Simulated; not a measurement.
The relaxed structure here is a generated cell of InP: the first start was made by placing the elements on the sites of a structure type, and the end was not matched to a known phase here, so it may be hypothetical. Known forms of InP include space group No. 216.

A relaxed structure of InP. Space group P4₂/ncm (No. 138). All values below come from PBE (plane waves to 420 eV, PAW, scalar-relativistic).

```xyz
8
Lattice="5.4368 0.0000 0.0000 0.0000 5.4368 0.0000 0.0000 0.0000 7.4611" Properties=species:S:1:pos:R:3 pbc="T T T"
In     4.0776     4.0776     1.8653
In     1.3592     1.3592     1.8653
In     1.3592     4.0776     5.5958
In     4.0776     1.3592     5.5958
P      0.0000     2.7184     4.0079
P      2.7184     0.0000     3.4532
P      0.0000     2.7184     0.2774
P      2.7184     0.0000     7.1837
```

| Item | Result |
|---|---|
| Volume per atom | 27.57 Å³ |
| Band gap | no gap (metallic) |
| Density of states at the Fermi level | about 0.15 states/eV/atom (0.05 eV Fermi–Dirac broadening, 9×9×7 k-mesh) |
| Shortest distances | In–P 2.49 Å |
| k-mesh | 9×9×7 |

Band energies at high-symmetry points (eV from the Fermi level; labels of this space group; no spin-orbit coupling), from −5 eV up to 2.8 eV:

```csv
point,energies
Γ,-3.84 -2.74 -2.74 -1.19 -1.19 -1.19 -1.13 -0.50 -0.10 -0.10 0.80 1.25 1.85 1.85
X,-4.17 -4.17 -2.84 -2.84 -1.72 -1.72 -1.42 -1.42 -0.22 -0.22 0.58 0.58 1.40 1.40 2.23 2.23
M,-4.97 -4.97 -3.22 -3.22 -1.85 -1.85 -0.63 -0.63 -0.25 -0.25 1.23 1.23 1.43 1.43
Z,-4.99 -4.99 -4.54 -4.54 -2.92 -2.92 -1.98 -1.98 -0.92 -0.92 -0.40 -0.40 0.14 0.14 1.60 1.60 2.46 2.46
R,-4.63 -4.63 -4.63 -4.63 -2.39 -2.39 -2.39 -2.39 -1.81 -1.81 -1.81 -1.81 2.09 2.09 2.09 2.09
A,-3.94 -3.94 -3.36 -3.36 -2.92 -2.92 -1.04 -1.04 0.15 0.15 1.20 1.20 1.81 1.81
```

No spin polarisation in the result.

The run could not lose the symmetry of its start, so the end can be a saddle point.

It was reached from a disturbed copy of a P4₂/mmc (No. 131) cell, against which it lies -0.03 eV/atom.
